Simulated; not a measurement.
Sn:
```yaml
crystal:
  lattice:
    - [3.15879, 0.00000, 0.00000]
    - [-1.57940, 2.73559, 0.00000]
    - [0.00000, 0.00000, 26.00000]
  atoms:
    - { symbol: Sn, position: [0.00000, 0.00000, 0.50000] }
```
Free-standing layer in the xy plane with vacuum along z and no interaction between images.

Relaxed with PBE. Special points in fractions of this cell's reciprocal vectors: Γ (0.000, 0.000, 0.000); M (0.500, 0.000, 0.000); K (0.333, 0.333, 0.000).

Problem. List the band energies nearest the Fermi level at these points for PBE with spin–orbit coupling in a plane-wave PAW code.

Solution. In eV from the Fermi level; about four levels below and three above (degenerate sets whole), none deeper than 8.9 eV; … stands for higher levels left out; points with the same levels are listed once.

```json
[
 {"k": "Γ", "below": "-2.21 -2.21", "above": "2.99 2.99 3.98 3.98"},
 {"k": "M", "below": "-5.17 -5.17 -3.60 -3.60", "above": "1.70 1.70 …"},
 {"k": "K", "below": "-1.78 -1.78 -1.45 -1.45", "above": "2.66 2.66 …"}
]
```

Space group P6/mmm (flat triangular-type). The layer was typed in or built on a layer type; whether it exists free-standing was not checked. It is flat by the symmetry kept. The cell was relaxed with PBE under the symmetry of its start; its stability against distortions is not shown here.

Potentials: the later of the program's two PAW sets.
